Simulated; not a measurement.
ZnO (rock salt, Fm-3m) at seven volumes, PBE (plane waves, PAW), scaled uniformly. One row is withheld.

```tsv
V (Å³/atom)	P (GPa)	gap on the k-mesh (eV)
9.233	19.33	1.22
9.538	?	?
9.842	5.42	0.91
10.147	0.02	0.77
10.451	-4.55	0.64
10.755	-8.42	0.52
11.060	-11.70	0.41
```

Fit the shown pressures and predict the withheld one.

P = (3/2)B₀(x^(7/2) − x^(5/2))[1 + (3/4)(B′ − 4)(x − 1)] with x = (V₀/V)^(2/3). Least squares on the six rows gives V₀ = 10.148 Å³/atom, B₀ = 165 GPa, B′ = 4.52. At V = 9.538, x = 1.0422 and P = 11.77 GPa. The run itself gave 11.80 GPa.

Do the same for the gap.

A parabola in y = ln(V/V₀) gives E_g = 0.77 + (-4.5)y + (3)y² eV; at y = -0.0620 that is 1.06 eV. The run gave 1.06 eV.

This is a known high-pressure phase of the composition, computed here without temperature. The cell that was scaled had been relaxed at zero pressure with PBE under the symmetry of its start; phonons on a q-mesh show no instability. The volume moved by 21 % from the start of the relaxation.

Potentials: the later of the program's two PAW sets.
